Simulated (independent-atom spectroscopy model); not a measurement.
**Photoelectron survey of La₃MnBi₅**

Material: La₃MnBi₅, density 9.25 g/cm³ (from a DFT-relaxed cell). Simulated without chemical shifts from Dirac-Slater cross sections, dipole angular factors and TPP-2M paths; analyser transmission is flat. The TPP-2M gap parameter is set to 0, which shortens the paths if the solid is an insulator. At this photon energy non-dipole terms are ignored and TPP-2M is extrapolated. Listed are full shells bound by more than 14 eV, with kinetic energy above 150 eV and area above 1 % of the strongest (a doublet is listed only if both partners pass the cuts on binding and kinetic energy, and then whole if its stronger partner passes 1 %); Auger lines and the 2s levels of N, O and F are left out, and shallow levels are bands in real solids.

Conditions: photon energy 5414.7 eV, 54.7° between source and analyser.

Peaks as binding energy (eV) (assignment, relative intensity): 23.8 (Bi 5d5/2, 3.9), 26.9 (Bi 5d3/2, 3.0), 92.6 (Bi 5p3/2, 5.6), 102.5 (La 4d5/2, 2.3), 105.3 (La 4d3/2, 1.6), 119.0 (Bi 5p1/2, 3.0), 157.0 (Bi 4f7/2, 6.4), 159.3 (Bi 5s, 2.7), 162.3 (Bi 4f5/2, 5.2), 196.0 (La 4p3/2, 4.7), 205.8 (La 4p1/2, 2.6), 274.7 (La 4s, 2.7), 440.1 (Bi 4d5/2, 28.6), 464.0 (Bi 4d3/2, 21.3), 638.7 (Mn 2p3/2, 1.3), 649.9 (Mn 2p1/2, 0.69), 678.8 (Bi 4p3/2, 26.1), 769.1 (Mn 2s, 2.1), 805.2 (Bi 4p1/2, 13.1), 836.0 (La 3d5/2, 11.2), 853.0 (La 3d3/2, 8.0), 939.0 (Bi 4s, 10.2), 1128.0 (La 3p3/2, 19.2), 1209.0 (La 3p1/2, 10.5), 1362.0 (La 3s, 9.2), 2580.0 (Bi 3d5/2, 100.0), 2688.0 (Bi 3d3/2, 71.9), 3177.0 (Bi 3p3/2, 57.8), 3696.0 (Bi 3p1/2, 21.9), 3999.0 (Bi 3s, 12.8).

**Question.** How do the shares of the listed intensity compare with the atomic fractions?

**Answer.** Bi: 83.8 % of the intensity, 55.6 % of the atoms; La: 15.3 % of the intensity, 33.3 % of the atoms; Mn: 0.9 % of the intensity, 11.1 % of the atoms. Subshell cross sections and mean free paths differ from peak to peak.
